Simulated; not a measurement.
# Is this Cd₃SeS₂ stable against decomposition?

All numbers below come from DFT PBE, scalar-relativistic, plane waves, PAW. All cells share a 420 eV cutoff and Γ-centred k meshes spaced at most about 0.3 Å⁻¹ (2π included). No spin polarisation.

Energies over the elements count from the elements' standard structures at the same level, with no fitted energy shifts.

Temperature and zero-point effects are left out. The reference forms of S and Se are held partly by dispersion forces, which this level lacks.

The competitors are the elements and 6 reference phases of this chemical system (from databases or known types: Cd2S, Cd2SeS, CdS, CdS2, CdSe, CdSe2), relaxed at the same level; other known phases may be missing.

The candidate was reached from: Se and S ordered on zinc blende sites.

```cif
data_structure
_symmetry_space_group_name_H-M 'I-4m2'
_symmetry_Int_Tables_number 119
_cell_length_a 4.2552
_cell_length_b 4.2552
_cell_length_c 18.0315
_cell_angle_alpha 90.000
_cell_angle_beta 90.000
_cell_angle_gamma 90.000
_cell_volume 326.49
loop_
_atom_site_label
_atom_site_type_symbol
_atom_site_symmetry_multiplicity
_atom_site_Wyckoff_symbol
_atom_site_fract_x
_atom_site_fract_y
_atom_site_fract_z
_atom_site_occupancy
Cd1 Cd 4 e 0.50000 0.50000 0.33888 1
Cd2 Cd 2 b 0.50000 0.50000 0.00000 1
Se1 Se 2 d 0.50000 0.00000 0.25000 1
S1 S 4 f 0.00000 0.50000 0.08045 1
```

Q: Into what would it decompose?

A: Its formation energy is -0.645 eV/atom. The lowest competing mixture at this composition is this:

```json
{"phase": "CdS", "space group": "P6_3mc (No. 186)", "source": "COD", "share of atoms": "0.6667", "ΔE_f (eV/atom)": "-0.660"}
{"phase": "CdSe", "space group": "F-43m (No. 216)", "source": "Materials Project", "share of atoms": "0.3333", "ΔE_f (eV/atom)": "-0.633"}
```

The mixture lies at -0.651 eV/atom, and the candidate lies 6 meV/atom above it. The candidate matches no cell in the subsets of the Crystallography Open Database and the Materials Project at hand. That margin is within the range where metastable phases are often made. Whether it is a true minimum wasn't tested by phonons.
